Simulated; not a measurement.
Data:

SnPd3 (Cu3Au type, space group No. 221), a = 4.0016 Å, b = 4.0016 Å, c = 4.0016 Å, α = 90.00°, β = 90.00°, γ = 90.00°.

This is the r²SCAN-relaxed structure.

Question: All from the unnamed program at the r²SCAN level (PAW), unless another level is named. Give the formation energy from the elements (no fitted shifts).

Answer: -49 kJ/mol of atoms.

Question: And the density of states at the Fermi level?

Answer: 0.10 states/eV per atom (mean over ±0.08 eV).

Question: What about the gap with spin–orbit coupling?

Answer: none (metallic).

Space group Pm-3m (Cu3Au type). The workflow started from an entry of the Crystallography Open Database (COD), which files this formula under 2 space groups. Whether it is the stable phase at ambient conditions was not checked. Symmetry was held in the r²SCAN relaxation; of distortions, only those at the zone centre were tested. No spin polarisation was allowed. The references are the lowest solids computed at this level, not always the standard phases. Scalar-relativistic: spin–orbit coupling is off unless named, which matters more the heavier the elements.

Potentials: the later of the program's two PAW sets.
